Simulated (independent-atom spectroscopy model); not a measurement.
Simulated survey. Each area is atoms × Dirac-Hartree-Slater cross section × dipole angular factor (unpolarised light) × TPP-2M mean free path, with flat transmission and tabulated elemental binding energies, so there are no chemical shifts. The TPP-2M gap parameter is set to 0, which shortens the paths if the solid is an insulator. Listed are full shells bound by more than 14 eV, with kinetic energy above 150 eV and area above 1 % of the strongest (a doublet is listed only if both partners pass the cuts on binding and kinetic energy, and then whole if its stronger partner passes 1 %); Auger lines and the 2s levels of N, O and F are left out, and shallow levels are bands in real solids. Conditions: photon energy 1253.6 eV, 54.7° between source and analyser; density 3.802 g/cm³.

Q: Every element of the compound shows at least one peak. Which elements are present, and in what ratio?

```tsv
binding energy (eV)	relative intensity
22.3	4.9
30.5	1.8
37.4	1.7
63.5	3.3
115.1	55.0
162.5	17.9
163.6	9.1
217.6	19.6
230.9	19.0
236.3	9.1
304.5	7.4
928.8	100.0
948.3	65.8
1070.8	18.8
```

In this model the signal per atom, relative to the largest, is 1.00 for the peak at 928.8, 0.188 for the peak at 1070.8, 0.0952 for the peak at 230.9.

A: NaPrS₂. Assignments: 22.3 Pr 5p, 30.5 Na 2p, 37.4 Pr 5s, 63.5 Na 2s, 115.1 Pr 4d, 162.5 S 2p3/2, 163.6 S 2p1/2, 217.6 Pr 4p3/2, 230.9 S 2s, 236.3 Pr 4p1/2, 304.5 Pr 4s, 928.8 Pr 3d5/2, 948.3 Pr 3d3/2, 1070.8 Na 1s. Intensity over signal per atom gives Pr 100.0/1.00 ≈ 100, Na 18.8/0.188 ≈ 100, S 19.0/0.0952 ≈ 200, in the ratio 1 : 1 : 2.
